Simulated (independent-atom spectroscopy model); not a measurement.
**Angle-resolved photoemission from 0.92 nm La on SiC**

Calculated: angle-resolved photoelectron peak ratio of a uniform film on a substrate, with effective attenuation lengths from TPP-2M inelastic mean free paths (nominal band gaps) corrected for elastic scattering by the single-scattering albedo, Dirac-Hartree-Slater cross sections, magic-angle geometry in the dipole approximation. Angles are from the surface normal. Film La (5.98 g/cm³) on SiC (3.21 g/cm³), photon energy 5414.7 eV, peaks La 3p3/2 (film) and Si 1s (substrate).

Attenuation lengths: 5.83 nm for the film peak in the film, 4.96 nm for the substrate peak in the film and 5.94 nm in the substrate.

The ratio is R = R∞·[1 − exp(−d/(L_f cos θ))]/exp(−d/(L_s cos θ)), with L_f and L_s the first two lengths and R∞ = 0.8013 the ratio of the bulk signals, which holds the third.

| emission angle (°) | film/substrate ratio |
| --- | --- |
| 0 | 0.141 |
| 10 | 0.143 |
| 20 | 0.151 |
| 30 | 0.165 |
| 40 | 0.190 |
| 45 | 0.208 |
| 50 | 0.233 |
| 55 | 0.266 |
